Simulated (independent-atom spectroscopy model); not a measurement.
Simulated characterisation of DySiCu

Density 7.645 g/cm³ (from a cell in the Crystallography Open Database); formula mass 254 g/mol; mass fractions Dy 63.9 %, Si 11.1 %, Cu 25.0 %.

**Ion backscattering.** Calculated for a thin film: kinematic factor at the mean atomic weight, Rutherford cross section in the laboratory frame with L'Ecuyer screening, area = atoms × cross section. Energy loss, isotope splitting and nuclear resonances are left out, resolution is ideal, and atoms about as light as the ion give no peak.

Conditions: 2.3 MeV ⁴He ions, scattering angle 160°.

```csv
energy (keV),assignment,relative intensity,kinematic factor,cross section (b/sr)
1318,Si,4.4,0.5731,0.196
1801,Cu,19.3,0.7830,0.866
2090,Dy,100.0,0.9089,4.48
```

**Neutron scattering length density.** Calculated from tabulated bound coherent scattering lengths (real part) and cross sections, with absorption scaled as 1/v; nuclear scattering only. The compound holds a resonant absorber, so the scattering length and the 1/v rule are uncertain.

Wavelength 1.54 Å.

```
Scattering length density                                : 5.21 × 10⁻⁶ Å⁻²
Absorption coefficient                                   : 15.5 cm⁻¹
Incoherent coefficient                                   : 0.996 cm⁻¹
N × coherent cross section (no crystal structure)        : 0.825 cm⁻¹
1/e length, absorption and incoherent                    : 0.607 mm
X-ray scattering length density at Cu Kα (rₑNΣf₁, Henke) : 49.8 × 10⁻⁶ Å⁻²
```
